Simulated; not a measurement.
HCl:
```cif
data_H4Cl4
_chemical_formula_sum 'H4 Cl4'
_space_group_name_H-M_alt 'Cmc21'
_space_group_IT_number 36
_space_group_name_Hall 'C 2c -2'
_cell_length_a 7.17828
_cell_length_b 5.41605
_cell_length_c 5.21830
_cell_angle_alpha 90.000
_cell_angle_beta 90.000
_cell_angle_gamma 90.000
loop_
_atom_site_label
_atom_site_type_symbol
_atom_site_symmetry_multiplicity
_atom_site_Wyckoff_symbol
_atom_site_fract_x
_atom_site_fract_y
_atom_site_fract_z
_atom_site_occupancy
H1 H 4 a 0.00000 0.05396 0.17855 1
Cl1 Cl 4 a 0.00000 0.21770 0.99145 1
```
(The calculation used a cell of 4 atoms; values per cell refer to that cell.)

Relaxed at zero pressure with DFT-PBE with PAW potentials.

The volume is lowered by 9 % and shape and atoms relax at that volume. What pressure results, and how do the axes share the change?

0.2 GPa; a -5.3 %, b -3.3 %, c -0.6 %; the energy rises by 1 meV/atom.

The gap sampled on the k-mesh is 5.97 eV before. And after?

5.97 eV.

Give the new structure.


Space group Cmc2₁ (No. 36); a = 6.7949 Å, b = 5.2381 Å, c = 5.1871 Å, α = 90.00°, β = 90.00°, γ = 90.00°

```json
[
 {"atom": "H", "site": "4a", "symmetry": "m..", "x": "0.0000", "y": "0.0552", "z": "0.1790"},
 {"atom": "Cl", "site": "4a", "symmetry": "m..", "x": "0.0000", "y": "0.2250", "z": "0.9910"}
]
```

The phase is kept; no other phase was compared at this pressure.

Space group Cmc2_1. The workflow started from an entry of the Crystallography Open Database (COD), which files this formula under 3 space groups. The PBE relaxation kept the symmetry of its start; whether a distortion lowers the energy is not shown. The substance is a gas or liquid at ambient conditions. The volume moved by 28 % from the start of the relaxation. A crystal of weakly bound molecules computed without a dispersion correction: the cell and the soft elastic constants depend strongly on that.

Potentials: the later of the program's two PAW sets.
